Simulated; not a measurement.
Starting cell, Mg₂Ge (anti-fluorite):

```xyz
3
Lattice="0.0000 3.2106 3.2106 3.2106 0.0000 3.2106 3.2106 3.2106 0.0000" Properties=species:S:1:pos:R:3 pbc="T T T"
Ge     0.0000     0.0000     0.0000
Mg     1.6053     1.6053     1.6053
Mg     4.8159     4.8159     4.8159
```

In this cell atom 2 (Mg, nearest neighbour Ge at 2.780 Å; its periodic images, 4.5 Å or more away, move with it) is moved by s along Cartesian [111], unit vector (0.577, 0.577, 0.577); all other atoms and the cell stay fixed.

All values below come from PBE (plane waves to 420 eV, PAW, scalar-relativistic). k mesh 7×7×7 (Γ-centred), Fermi-Dirac smearing 0.05 eV. E stands for the smeared free energy. As the smearing reaches across the gap at some points, energies and forces of such displacements shift with the k mesh and the smearing. Mg2Ge was relaxed with its symmetry unable to fall. ΔE is measured from the undisplaced structure. The last digit holds for this mesh only.

```json
[
 {"s (Å)": "-0.560", "ΔE (meV/cell)": "969.8"},
 {"s (Å)": "-0.448", "ΔE (meV/cell)": "557.9"},
 {"s (Å)": "-0.336", "ΔE (meV/cell)": "284.6"},
 {"s (Å)": "-0.224", "ΔE (meV/cell)": "115.6"},
 {"s (Å)": "-0.112", "ΔE (meV/cell)": "26.5"},
 {"s (Å)": "0.000", "ΔE (meV/cell)": "0.0"},
 {"s (Å)": "0.112", "ΔE (meV/cell)": "22.5"},
 {"s (Å)": "0.224", "ΔE (meV/cell)": "83.2"},
 {"s (Å)": "0.336", "ΔE (meV/cell)": "withheld"},
 {"s (Å)": "0.448", "ΔE (meV/cell)": "282.6"},
 {"s (Å)": "0.560", "ΔE (meV/cell)": "405.8"}
]
```

Fit a polynomial form (powers 2, 3, 4) to the given rows and predict ΔE at s = 0.336.

Least squares on the 10 given rows: ΔE = (1909)·s² + (-1588)·s³ + (906.2)·s⁴, in meV/cell with s in Å; root-mean-square residual 3.00 meV/cell. At 0.336 the fit gives 166.8 meV/cell; the calculation gives 172.6 meV/cell, so the interpolation is off by -5.8 (-3.4 %). The quadratic term alone would give 215.5 meV/cell.

(A displaced cell: forces are minus the slopes of the energy, force constants its curvatures, and phonons follow from these.)
